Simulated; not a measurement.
BN in space group P6_3mc (No. 186; B on 2a, B on 2b, N on 2a, N on 2b) under volume change, DFT-PBE with PAW potentials, shape and atoms relaxed at each volume.

```tsv
V (Å³/atom)	E − E(relaxed) (meV/atom)	P (GPa)	gap on the k-mesh (eV)
5.423	64.7	41.63	5.70
5.602	27.4	25.73	5.63
5.781	?	?	?
5.959	0.0	-0.02	5.50
6.138	?	?	?
6.317	22.7	-19.44	5.37
6.496	48.9	-27.28	5.31
```

Problem. Some entries are withheld; supply them.

Solution. 
- 6.138, E − E(relaxed) (meV/atom): 6.0
- 6.138, P (GPa): -10.41
- 6.138, gap on the k-mesh (eV): 5.44
- 5.781, E − E(relaxed) (meV/atom): 6.5
- 5.781, P (GPa): 11.95
- 5.781, gap on the k-mesh (eV): 5.57

Problem. What does a third-order Birch–Murnaghan fit give for V₀, B₀ and B′?

Solution. V₀ = 5.96 Å³/atom, B₀ = 371 GPa, B′ = 3.7.

Problem. How does the gap respond to pressure near equilibrium?

Solution. dE_g/d ln V ≈ -2.2 eV, so dE_g/dP = −(dE_g/d ln V)/B₀ ≈ 5.8 meV/GPa (for the gap sampled on this mesh).

A made-up cell: these elements were put on the sites of a structure type. Its sites differ from those of the usual phase in this space group: another stacking or structure type. Symmetry was held in the PBE relaxation; phonons on a q-mesh show no instability.

Potentials: the later of the program's two PAW sets.
